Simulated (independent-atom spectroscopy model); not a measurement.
Microprobe k-ratios of Na₃Cu₂SbO₆

Material: Na₃Cu₂SbO₆, density 4.838 g/cm³ (from a DFT-relaxed cell). k-ratios are calculated against notional pure-element standards by Monte Carlo with 8000 tracks; absorption is included, secondary fluorescence is not, and H to Be give no line. Absorption of lines under 1 keV comes from tables that are poor there, so their k-ratios are uncertain by tens of per cent; lines near an edge of the matrix are ill-defined too.

Beam 20 keV at normal incidence, take-off angle 40°.

```csv
line,mass share (%),k-ratio,k / mass fraction,escaping fraction,mean depth (nm)
Na Kα,16.7,0.0399,0.24,0.17,630
Cu Kα,30.7,0.285,0.93,0.97,450
Sb Lα,29.4,0.256,0.87,0.87,550
O Kα,23.2,0.156,0.67,0.30,650
```

Run: 0.76 s of CPU time on 1 thread of Intel(R) Xeon(R) Processor @ 2.60GHz (shared host), peak memory 0.87 GiB. The time includes the standards where they had not yet been cached.
